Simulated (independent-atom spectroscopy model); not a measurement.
Line intensities are computed for a thin foil, without absorption or detector efficiency. Only a fixed set of main lines is modelled (Kα, Kβ; from Sc Lℓ, Lη, Lα, Lβ1-4,6,15, Lγ1-3; from Gd Mα and Mβ, which are rough), and Siegbahn partners within 80 eV are merged at their weighted mean. Lines under 0.5 % are left out. Conditions: 300 keV beam, spectrum up to 20 keV.

Question: Which composition gives this spectrum?

```
energy (keV)  relative intensity
       2.422                58.6
       2.525                29.9
       3.795                 3.8
       4.142                 1.3
       4.285               100.0
       4.620                44.8
       4.690                17.8
       4.781                0.85
       4.935                15.2
       5.281                 7.0
       5.549                 4.0
       9.419                 2.0
      10.731                 3.8
      10.839                33.7
      12.691                 1.7
      12.976                 7.3
      13.024                13.0
      13.211                 1.8
      15.248                 2.7
      15.709                0.52
```

In this model the signal per atom, relative to the largest, is 1.00 for the peak at 2.422, 0.569 for the peak at 4.285.

A. Cs₂Bi
B. Cs₃Bi₂
C. CsBi₂
D. Cs₃Bi

Answer: D. Assignments: 2.422 Bi Mα1,2, 2.525 Bi Mβ, 3.795 Cs Lℓ, 4.142 Cs Lη, 4.285 Cs Lα1,2, 4.620 Cs Lβ1, 4.690 Cs Lβ3,4, 4.781 Cs Lβ6, 4.935 Cs Lβ2,15, 5.281 Cs Lγ1, 5.549 Cs Lγ2,3, 9.419 Bi Lℓ, 10.731 Bi Lα2, 10.839 Bi Lα1, 12.691 Bi Lβ4, 12.976 Bi Lβ2,15, 13.024 Bi Lβ1, 13.211 Bi Lβ3, 15.248 Bi Lγ1, 15.709 Bi Lγ3. Intensity over signal per atom gives Bi 58.6/1.00 ≈ 59, Cs 100.0/0.569 ≈ 180, in the ratio 1 : 3.
